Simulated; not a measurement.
CH3 on a (110) slab of SiC (F-43m (No. 216)), 4 planes, outer planes SiC (top) and SiC (bottom), its top face closed with OH (H on the anions), its bottom face closed with H, 1 a cell of 53.5 Å², relaxed and still whole (its atoms last):

```xyz
56
Lattice="6.1500 0.0000 0.0000 0.0000 8.6974 0.0000 0.0000 0.0000 25.9111" Properties=species:S:1:pos:R:3 pbc="T T T"
Si    1.5375    6.5231    9.1758
Si    1.5375    2.1744    9.1758
Si    4.6125    6.5231    9.1758
Si    4.6125    2.1744    9.1758
C     3.0750    1.0872    9.1758
C     3.0750    5.4359    9.1758
C     0.0000    1.0872    9.1758
C     0.0000    5.4359    9.1758
Si    3.0750    4.3487   10.7133
Si    3.0750    0.0000   10.7133
Si    0.0000    4.3487   10.7133
Si    0.0000    0.0000   10.7133
C     4.6125    7.6102   10.7133
C     4.6125    3.2615   10.7133
C     1.5375    7.6102   10.7133
C     1.5375    3.2615   10.7133
Si    4.6131    2.1733   12.2474
Si    4.6119    6.5170   12.2436
Si    1.5371    2.1668   12.2412
Si    1.5375    6.5172   12.2431
C    -0.0009    5.4365   12.2652
C    -0.0019    1.0876   12.2638
C     3.0744    5.4365   12.2625
C     3.0765    1.0889   12.2643
Si    0.0023   -0.0257   13.7776
Si    0.0065    4.3241   13.7826
Si    3.0767   -0.0259   13.7768
Si    3.0715    4.3260   13.7810
C     1.5378    3.2902   13.7352
C     1.5383    7.6467   13.7400
C     4.6130    3.3036   13.7509
C     4.6133    7.6445   13.7445
H     1.5373    7.3707    7.9365
H     1.5378    3.0211    7.9358
H     4.6127    7.3709    7.9366
H     4.6121    3.0227    7.9371
H     3.0747    0.4562    8.2745
H     3.0746    4.8060    8.2737
H     0.0002    0.4563    8.2744
H     0.0004    4.8050    8.2745
O     0.0878    0.7939   15.2486
O     0.1538    5.1319   15.2507
O     3.1489    0.7834   15.2548
O     3.1058    5.1479   15.2431
H     5.3660    0.9463   15.6557
H     5.4824    5.4219   15.6908
H     2.2670    0.9472   15.6374
H     2.2104    5.2562   15.6184
H     1.5113    2.6626   14.6370
H     1.5173    7.0127   14.6372
H     4.5840    2.6725   14.6504
H     4.5797    7.0147   14.6462
C     4.8123    7.0163   17.4251
H     4.0214    7.6197   16.9849
H     4.5677    6.0905   17.9402
H     5.8370    7.3806   17.4125
```

Theory: DFT PBE+D3(BJ), scalar-relativistic, plane waves, PAW. Settings: cutoff 420 eV, Γ-centred mesh 3×2×1 on the computed 56-atom cell, Gaussian smearing of 0.05 eV; collinear spin. A dipole correction removes the field between periodic images along c.

It binds with 0.20 eV a molecule against the clean slab and the free molecule (no zero-point or thermal terms); its shortest contact is C–H 2.45 Å. Take first-order desorption with no barrier to adsorption, no reaction on the face and an assumed prefactor of 10^13 s⁻¹.

(1) How long does a molecule stay at 400 K?

(2) Where does its peak lie in a desorption experiment heated at 2 K/s?

(3) Is this physisorption or chemisorption?

Answers

(1) τ = ν⁻¹·exp(E/k_BT) with k_BT = 0.0345 eV: E/k_BT = 5.8, so τ ≈ 3×10^-11 s. At about one hit a site a second (10⁻⁶ mbar) the coverage is near τ × 1 s⁻¹, so a layer needs more than atmospheric pressure.

(2) The peak obeys E/(k_B·T_p²) = (ν/β)·exp(−E/k_BT_p). Solving gives T_p ≈ 77 K (E/k_BT_p = 30.2). An error of 0.1 eV in E moves it by about 38 K, and larger molecules have larger prefactors, which lowers it.

This is physisorption.

Wall times, where recorded: PBE+D3(BJ) cell relaxation (2 atoms), 2.2 s on 2 threads; PBE+D3(BJ) single point (3 runs, 4 to 56 atoms), 12 s to 2.1 min each on 4 threads; PBE+D3(BJ) relaxation (4 runs, 4 to 56 atoms), 80 s to 48 min each on 1 to 4 threads. They ran on Intel Xeon 6975P-C (Granite Rapids) or Intel Xeon at 2.7 GHz (where recorded). Launch command of the longest: `dft run input.yaml --threads 4 --pin off --max-ram 10240MiB --backend cpu --events-out ev --progress --plain --runs-dir out`. The times give a sense of scale, and aren't a controlled comparison. Some hosts were shared, so the times are rough. The program was a development build.
